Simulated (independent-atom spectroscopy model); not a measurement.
**Simulated characterisation of Sr₂MnSnO₆**

Density 5.824 g/cm³ (from a DFT-relaxed cell); formula mass 445 g/mol; mass fractions Sr 39.4 %, Mn 12.3 %, Sn 26.7 %, O 21.6 %.

**Photoelectron survey.** Simulated without chemical shifts from Dirac-Slater cross sections, dipole angular factors and TPP-2M paths; analyser transmission is flat. The TPP-2M gap parameter is set to 0, which shortens the paths if the solid is an insulator. Listed are full shells bound by more than 14 eV, with kinetic energy above 150 eV and area above 1 % of the strongest (a doublet is listed only if both partners pass the cuts on binding and kinetic energy, and then whole if its stronger partner passes 1 %); Auger lines and the 2s levels of N, O and F are left out, and shallow levels are bands in real solids.

Conditions: photon energy 1486.7 eV, 54.7° between source and analyser.

```csv
binding energy (eV),assignment,relative intensity
20.1,Sr 4p3/2,8.1
21.6,Sr 4p1/2,4.2
23.9,Sn 4d5/2,12.5
24.9,Sn 4d3/2,8.7
38.9,Sr 4s,4.6
47.2,Mn 3p,11.0
82.3,Mn 3s,5.2
83.6,Sn 4p,20.3
134.2,Sr 3d5/2,44.2
136.0,Sr 3d3/2,30.4
137.1,Sn 4s,5.9
270.0,Sr 3p3/2,60.3
280.3,Sr 3p1/2,30.9
358.7,Sr 3s,24.6
484.9,Sn 3d5/2,86.1
493.2,Sn 3d3/2,59.2
532.0,O 1s,100.0
638.7,Mn 2p3/2,46.6
649.9,Mn 2p1/2,23.9
714.6,Sn 3p3/2,46.3
756.5,Sn 3p1/2,21.7
769.1,Mn 2s,19.8
884.7,Sn 3s,13.7
```

**Electron mean free paths.** Computed with TPP-2M (inelastic) and free-atom Dirac partial waves (elastic, transport); the effective attenuation length for overlayers is L = λ(1 − 0.738 ω) with albedo ω = λ/(λ + λ_tr). The TPP-2M gap parameter is set to 0, which shortens the paths if the solid is an insulator. Both formulas are extrapolated above 2 keV.

TPP-2M valence count per formula unit: 51; free-electron plasmon energy 23.5 eV.

```csv
energy (eV),inelastic λ (nm),elastic (nm),transport (nm),albedo,attenuation length (nm)
100,0.492,0.252,0.653,0.430,0.336
200,0.644,0.370,1.13,0.363,0.471
305,0.818,0.468,1.63,0.334,0.617
500,1.13,0.619,2.69,0.296,0.884
700,1.43,0.753,3.95,0.266,1.15
1400,2.42,1.15,9.56,0.202,2.06
3000,4.44,1.89,27.9,0.137,3.99
4260,5.91,2.41,47.1,0.112,5.43
```
